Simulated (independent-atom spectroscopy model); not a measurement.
TaBe₃: microprobe k-ratios

Material: TaBe₃, density 8.295 g/cm³ (from a DFT-relaxed cell). Simulated microprobe data: single-scattering Monte Carlo (8000 tracks, Dirac elastic cross sections, Joy-Luo stopping), k-ratios against notional pure-element standards, absorption on the way out, no fluorescence or Coster-Kronig feeding. H to Be give no line.

Input settings:

```yaml
task: "epma"
elements: ["Ta", "Be"]
counts: [1, 3]
density: 8.295   # g/cm^3
beam_energy: 15.0   # keV
take_off_angle: 52.5   # deg
```

Beam 15 keV at normal incidence, take-off angle 52.5°.

```
 line  mass share (%)  k-ratio  k / mass fraction  escaping fraction  mean depth (nm)
Ta Lα            87.0    0.790               0.91               0.98              130
```

Run: 0.25 s of CPU time on 1 thread of Intel(R) Xeon(R) Processor @ 2.60GHz (shared host), peak memory 0.87 GiB. The time includes the standards where they had not yet been cached.
